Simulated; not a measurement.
RbAg2: competing structures

The calculation used DFT PBE, scalar-relativistic, plane waves, PAW. Settings: cutoff 420 eV, Γ-centred meshes spaced at most about 0.3 Å⁻¹, and about 0.25 Å⁻¹ or finer for metals (2π included), Gaussian smearing. No spin polarisation.

Energies over the elements count from the elements' standard structures at the same level, with no fitted energy shifts.

These are static total energies at zero pressure. Only the structures computed here compete, so a lower one can exist.

Invented guesses were relaxed alike, and ends that match in structure were merged. ΔE counts from the first row. Coordination counts all near atoms (those within 1.25 times the shortest distance at each site; a plus sign parts nearer from farther groups; a slash parts the counts of unlike sites). The ends were matched against large subsets of the Crystallography Open Database and the Materials Project, so a missing match doesn't prove that a structure is unreported.

| # | reached from | type and space group | atoms | Å³/atom | coordination | ΔE (meV/atom) | gap on mesh (eV) | in databases |
| --- | --- | --- | --- | --- | --- | --- | --- | --- |
| 1 | AlB2 type (P6/mmm) | AlB2, P6/mmm (No. 191) | 3 | 34.1 | Rb 12, Ag 3 | 0 | 0.00 | no match |
| 2 | random cell | P4/mmm (No. 123) | 3 | 42.3 | Rb 8, Ag 2 | 146 | 0.00 | no match |
| 3 | Cu2Se type (F-43m) | F-43m (No. 216) | 3 | 35.1 | Rb 4+6, Ag 8/4+6 | 240 | 0.00 | no match |
| 4 | random cell | Cmmm (No. 65) | 3 | 34.7 | Rb 2+4, Ag 2+2 | 270 | 0.00 | no match |

The lowest: Space group P6/mmm (No. 191), hexagonal, a = 4.820 Å, c = 5.082 Å. Rb has 12 Ag at 3.77 Å and 8 Rb at 4.82–5.08 Å; Ag has 3 Ag at 2.78 Å and 6 Rb at 3.77 Å. Its energy over the elements is +0.09 eV/atom. The separate elements lie lower, so it is unstable against them. An observed structure of this formula, if there is one, may be missing.

Space group P6/mmm (No. 191). a = 4.820 Å, b = 4.820 Å, c = 5.082 Å, α = 90.00°, β = 90.00°, γ = 120.00°
```json
{"atom": "Rb", "site": "1a", "symmetry": "6/mmm", "x": "0.0000", "y": "0.0000", "z": "0.0000"}
{"atom": "Ag", "site": "2d", "symmetry": "-6m2", "x": "0.3333", "y": "0.6667", "z": "0.5000"}
```

The second: Space group P4/mmm (No. 123), tetragonal, a = 4.855 Å, c = 5.384 Å. Rb has 8 Ag at 3.69 Å; around Ag lie 2 Ag at 2.68–2.70 Å and 4 Rb at 3.69 Å. Counting all near atoms, the first has Rb 12, Ag 3 and the second has Rb 8, Ag 2. Cells relaxed within their symmetry can be saddle points. Some structure types and database cells were kept out of the candidates from the start, so a known form may be missing.
